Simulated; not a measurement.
All numbers below come from DFT PBE, scalar-relativistic, plane waves, PAW. The final run on the 10-atom cell used 420 eV, a Γ-centred 12×12×2 mesh, 0.10 eV smearing and collinear spin.

Energies over the elements count from the elements' standard structures at the same level, with no fitted energy shifts.

**Question.** Propose a candidate for a hexagonal metal with formula Fe2S3, with a formation energy near −0.32 eV/atom, a density near 4.1 g/cm³ and a net moment near 0.4 μB per atom, in a cell of 10 atoms.

**Answer.** Fe2S3, space group P6_3/mmc (No. 194). Fe has 6 S at 2.24–2.35 Å and 1 Fe at 2.77 Å; around S on a site of symmetry 3m lie 3 Fe at 2.24 Å; around S on a site of symmetry -6m2 lie 6 Fe at 2.35 Å.

```yaml
crystal:
  lattice:
    - [3.28914, 0.00000, 0.00000]
    - [-1.64457, 2.84848, 0.00000]
    - [0.00000, 0.00000, 17.78152]
  atoms:
    - { symbol: Fe, position: [0.33333, 0.66667, 0.32800] }
    - { symbol: Fe, position: [0.66667, 0.33333, 0.82800] }
    - { symbol: Fe, position: [0.66667, 0.33333, 0.67200] }
    - { symbol: Fe, position: [0.33333, 0.66667, 0.17200] }
    - { symbol: S, position: [0.33333, 0.66667, 0.60546] }
    - { symbol: S, position: [0.66667, 0.33333, 0.10546] }
    - { symbol: S, position: [0.66667, 0.33333, 0.39454] }
    - { symbol: S, position: [0.33333, 0.66667, 0.89454] }
    - { symbol: S, position: [0.00000, 0.00000, 0.25000] }
    - { symbol: S, position: [0.00000, 0.00000, 0.75000] }
```

| Item | Value |
| --- | --- |
| Volume per atom | 16.7 Å³ |
| Density | 4.1 g/cm³ |
| Formation energy | −0.32 eV/atom |
| Gap on the 12×12×2 mesh of the 10-atom cell | 0 eV (a metal) |
| Net moment per atom | 0.40 μB |
| Moment by site | Fe 0.9 (×4) μB |

The cell was found from a structure generator's guess, not taken from experiment. The answer needn't be unique; the calculation gave this one.

No dispersion correction is applied, so the spacing and binding between layers, chains or molecules are poorly described. No Hubbard U is applied to the 3d shell of Fe. The reference form of S is held partly by dispersion forces, which this level lacks. Another magnetic order may lie lower. Symmetry constrained the relaxation, so the result can be a saddle point. Site moments count only spheres around the atoms; the net moment includes the space between them.

Of two of the runs behind this (PBE cell relaxation; inputs of 10 atoms), the shorter took 2.3 min of wall time and the longer 8.5 min, on one thread of Arm Neoverse V1. Launch command: `dft run input.yaml --threads 1 --pin off --max-ram 2560MiB --backend cpu --events-out ev --progress --plain --runs-dir out`. The hosts were shared with other jobs. The program was a development build.
